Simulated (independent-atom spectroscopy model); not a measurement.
Model calculation of the angle-resolved photoelectron peak ratio of a uniform film on a substrate, with effective attenuation lengths from TPP-2M inelastic mean free paths (nominal band gaps) corrected for elastic scattering by the single-scattering albedo, Dirac-Hartree-Slater cross sections, magic-angle geometry in the dipole approximation. Angles are from the surface normal. Film Sc (2.87 g/cm³) on SrTiO₃ (5.12 g/cm³), photon energy 1486.7 eV, peaks Sc 2p3/2 (film) and O 1s (substrate).

Attenuation lengths: 2.41 nm for the film peak in the film, 2.15 nm for the substrate peak in the film and 1.58 nm in the substrate.

Task: The model is R = R∞·[1 − exp(−d/(L_f cos θ))]/exp(−d/(L_s cos θ)), with L_f and L_s the lengths of the film and substrate peaks in the film, and R∞ = 1.644 the ratio of the two bulk signals. How thick is the film?

```csv
emission angle (°),film/substrate ratio
0,0.461
10,0.469
20,0.495
30,0.545
40,0.630
45,0.694
50,0.781
55,0.902
```

Result: d = 0.58 nm. At normal emission 1 − exp(−d/L_f) = 0.214 and exp(−d/L_s) = 0.764, which gives R ≈ 0.461.
